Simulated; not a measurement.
Starting cell, PbI₂ (CdI2 type):

```
CELL_PARAMETERS angstrom
      4.55930     0.00000     0.00000
     -2.27965     3.94847     0.00000
      0.00000     0.00000     6.97268
ATOMIC_POSITIONS crystal
  Pb 0.00000 0.00000 0.00000
  I  0.33333 0.66667 0.27092
  I  0.66667 0.33333 0.72908
```

Scan: atom 3 (I, nearest neighbour Pb at 3.240 Å; its periodic images, 4.6 Å or more away, move with it) is displaced along Cartesian z, direction (0.000, 0.000, 1.000) in Cartesian axes, by s. The other atoms stay.

These are PBE-D3(BJ) (plane waves to 420 eV, PAW, scalar-relativistic) values and carry that method's errors. k mesh 7×7×4 (Γ-centred), Fermi-Dirac smearing 0.05 eV. Energies are smeared free energies. PbI2 was relaxed with its symmetry unable to fall. Spin-orbit coupling is left out, though I and Pb are heavy. The PAW data are the program's earlier set. The zero of ΔE is the undisplaced structure.

| s (Å) | ΔE (meV/cell) |
|---|---|
| -0.320 | 157.5 |
| -0.256 | 103.2 |
| -0.192 | 59.3 |
| -0.128 | 26.9 |
| -0.064 | 6.9 |
| 0.000 | 0.0 |
| 0.064 | 7.0 |
| 0.128 | withheld |
| 0.192 | 65.2 |
| 0.256 | 117.3 |
| 0.320 | 185.1 |

Problem. Fit a polynomial form (powers 2, 3, 4) to the given rows and predict ΔE at s = 0.128.

Solution. Least squares on the 10 given rows: ΔE = (1698)·s² + (420.8)·s³ + (-248.9)·s⁴, in meV/cell with s in Å; root-mean-square residual 0.04 meV/cell. At 0.128 the fit gives 28.6 meV/cell; the calculation gives 28.6 meV/cell, the same to the digits shown. The quadratic term alone would give 27.8 meV/cell.

(A displaced cell: forces are minus the slopes of the energy, force constants its curvatures, and phonons follow from these.)
